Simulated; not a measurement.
## CaEuMg2Pb2W2O12: frames of a relaxation, 1 Eu, 1 Ca, 2 Pb on the 4 sites of Eu, cell and atoms relaxed

All numbers are calculated (PBE+U (Eu 6 eV), collinear spin, no spin-orbit coupling; PAW set soft_2, 420 eV, k-mesh 4×4×2), not measured.

Positions in Å and forces in eV/Å; free energies count from the last frame, each frame in a plane-wave basis chosen at its own cell.

```
20
Lattice="0.000 -3.993 3.993 0.000 3.993 3.993 -7.987 0.000 0.000" Properties=species:S:1:pos:R:3:forces:R:3 pbc="T T T" step=1 dE=0.596eV
Pb   -6.004    2.013    2.021    0.103    0.043   -0.053
Eu   -1.993   -1.995    2.005   -0.052    0.055    0.004
Pb   -2.020    1.999    2.018   -0.113    0.060   -0.098
Ca   -5.966   -1.970    1.990   -0.017    0.038    0.089
Mg   -3.989    4.009    3.980   -0.026    0.151    0.145
Mg   -0.032    0.006    3.975    0.238   -0.116    0.106
O    -6.020    3.997    3.952   -0.920   -0.092    0.117
O    -2.091   -0.006    4.026    0.510    0.237   -0.092
O    -1.969    0.015    7.976    1.249   -0.009   -0.010
O    -5.930    0.004    3.985   -0.199    0.103    0.009
O    -4.006    1.962    3.985   -0.074   -0.352    0.322
O     0.029   -2.048    3.942   -0.001   -0.569   -0.073
O    -3.971   -1.885    3.999   -0.282   -0.679   -0.306
O    -0.015    2.028    3.994    0.177    0.981    0.151
O    -4.008   -0.025    5.926   -0.146    0.570   -0.058
O     0.002   -0.008    1.915    0.095   -0.185   -0.336
O    -3.979   -0.021    2.069   -0.195   -0.068   -0.128
O    -0.018    0.009    6.058    0.116    0.009   -0.102
W    -4.007    0.027    3.997   -0.168   -0.242    0.045
W    -7.972    0.005   -0.020   -0.294    0.065    0.268
```

```
20
Lattice="-0.012 -3.987 4.024 -0.006 3.963 4.000 -7.987 -0.006 0.017" Properties=species:S:1:pos:R:3:forces:R:3 pbc="T T T" step=19 dE=0.000eV
Pb   -6.004    1.969    2.075    0.004    0.001   -0.006
Eu   -2.042   -1.988    2.029   -0.003    0.002    0.000
Pb   -1.941    1.987    2.036    0.000    0.001   -0.001
Ca   -5.889   -1.992    1.945    0.008   -0.003    0.000
Mg   -4.013    3.974    4.013   -0.002    0.002    0.000
Mg    0.009   -0.016    4.004   -0.002   -0.001   -0.001
O    -6.085    3.608    4.093    0.001    0.001   -0.001
O    -2.102   -0.292    4.028   -0.003   -0.001    0.001
O    -1.926    0.284    7.998    0.001   -0.002   -0.003
O    -5.938    0.357    4.066   -0.004   -0.002    0.000
O    -3.719    1.900    3.866    0.000    0.000    0.000
O     0.339   -2.107    3.628   -0.004   -0.002    0.003
O    -4.335   -1.905    4.143    0.001    0.007    0.001
O    -0.299    2.076    4.241    0.003    0.001   -0.003
O    -4.056    0.213    5.954    0.001   -0.003   -0.002
O    -0.014    0.295    1.908    0.001    0.000    0.003
O    -4.078   -0.219    2.100    0.000   -0.001    0.000
O    -0.021   -0.316    6.077   -0.002   -0.003    0.003
W    -4.024   -0.016    4.029    0.003   -0.006    0.005
W    -7.972    0.007    0.000   -0.005    0.009    0.002
```

Caveats: open f or d shells may hold a state above the lowest.

The PBE+U cell relaxation behind this (20 atoms in its input) took 2.4 min (wall time) on 8 threads of AMD EPYC 9R45 (Zen 5), with a peak memory of 2.2 GiB. Command: `dft run input.yaml --threads 8 --pin off --max-ram 14336MiB --backend cpu --events-out ev --progress --plain --runs-dir out`. The host was shared, so the time is rough. The program was a development build.
